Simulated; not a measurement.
# Computed energy against volume: hypothetical CeO2 (CdI2 type)

hypothetical CeO2 (CdI2 type)

```xyz
3
Lattice="3.5939 0.0000 0.0000 -1.7970 3.1124 0.0000 0.0000 0.0000 4.4104" Properties=species:S:1:pos:R:3 pbc="T T T"
Ce     0.0000     0.0000     0.0000
O      0.0000     2.0750     0.9027
O      1.7970     1.0375     3.5078
```

This relaxed cell (volume V₀) is scaled evenly in all directions, its shape held. The atoms relax within the cell's symmetry.

Calculation: r2SCAN+rVV10 (plane waves to 500 eV, PAW, scalar-relativistic). k mesh 11×11×8 (Γ-centred), Fermi-Dirac smearing 0.05 eV. Energies are smeared free energies. Compression counts positive. With the shape held, the modulus is that of even scaling; a crystal free to change shape is softer. CeO2 is run without spin polarisation. CeO2 was placed on the CdI2 prototype; in this space group it isn't among the measured cells at hand, so it is a hypothetical phase, unless it forms under other conditions; the measured ambient cells at hand have space group No. 225. CeO2 was relaxed with its symmetry unable to fall. The f-shell state is unchecked: a lower one may exist. The zero of ΔE is the relaxed starting cell.

```tsv
V (Å³/atom)	ΔE (meV/atom)	P (GPa)
15.458	19.7	6.71
15.656	12.4	5.21
15.853	6.8	3.84
16.050	3.0	2.48
16.248	0.7	1.20
16.445	0.0	0.00
16.642	0.7	-1.12
16.840	2.8	-2.18
17.037	6.1	-3.16
17.234	10.6	-4.15
17.432	16.3	-5.05
```

Read from the data:

The pressure at the smallest volume is 6.71 GPa and the energy cost of the largest compression is 19.7 meV/atom. The energy cost of the largest expansion is 16.3 meV/atom. The bulk modulus at fixed cell shape B₀ (third-order Birch-Murnaghan fit) comes out as 96.7 GPa and the pressure derivative B₀′ (fit) comes out as 3.7. The equilibrium volume of the fit is 16.44 Å³/atom and the pressure for 5 % compression (fit) comes out as 5.5 GPa.

(Under strain, the slope of the energy per volume gives the stress and its curvature an elastic modulus.)
